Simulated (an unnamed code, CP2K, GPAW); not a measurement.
As: 3 runs at one level of theory

```xyz
1
Lattice="2.5909 0.0000 0.0000 0.0000 2.5909 0.0000 0.0000 0.0000 2.5909" Properties=species:S:1:pos:R:3 pbc="T T T"
As    1.2954    1.2954    1.2954
```

This isn't the form of As at room conditions, which is rhombohedral.

Alike in all runs: task band structure; functional r2SCAN; k mesh 10 × 10 × 10; occupations gaussian, width 0.1 eV; no spin polarisation; no spin-orbit coupling. Pressure is positive in compression and, in plane waves, holds the error of the finite cutoff.

```
                                        program and potentials  plane-wave cutoff (eV)                    notes  pressure (GPa)
               unnamed, all-electron LAPW, scalar-relativistic                       -                        -           15.29
                    GPAW, GPAW PAW data sets (gpaw-data 1.2.1)                     600  potentials made for PBE           15.30
CP2K, POTENTIAL_UZH As GTH-SCAN-q5; TZVP-MOLOPT-SCAN-GTH basis                       -             atomic basis           13.18
```

The pressure spans 13.18 (CP2K, POTENTIAL_UZH As GTH-SCAN-q5; TZVP-MOLOPT-SCAN-GTH basis) to 15.30 GPa (GPAW, GPAW PAW data sets (gpaw-data 1.2.1)), with all-electron results at 15.29. The cell lies far from this level's equilibrium. Rows in atomic bases carry the error of their basis and grid, which can be large.

The functional is the same throughout but for its coding, so the spread measures potentials, basis and numerics; runs on potential files found faulty are left out.

Wall-clock times: r2SCAN band structure in the unnamed code, 7.4 s on one thread of Intel Xeon at 2.7 GHz. The hosts were shared with other jobs. The unnamed code was a development build.
